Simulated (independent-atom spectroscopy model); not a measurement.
## Neutron scattering length density of Al₂CdS₄

Material: Al₂CdS₄, density 3.063 g/cm³ (from a cell in the Crystallography Open Database). Calculated from tabulated bound coherent scattering lengths (real part) and cross sections, with absorption scaled as 1/v; nuclear scattering only. The compound holds a resonant absorber, so the scattering length and the 1/v rule are uncertain.

Wavelength 1.798 Å.

- Scattering length density: 1.45 × 10⁻⁶ Å⁻²
- Absorption coefficient: 15.8 cm⁻¹
- Incoherent coefficient: 0.0219 cm⁻¹
- N × coherent cross section (no crystal structure): 0.0633 cm⁻¹
- 1/e length, absorption and incoherent: 0.632 mm
- X-ray scattering length density at Cu Kα (rₑNΣf₁, Henke): 24.7 × 10⁻⁶ Å⁻²
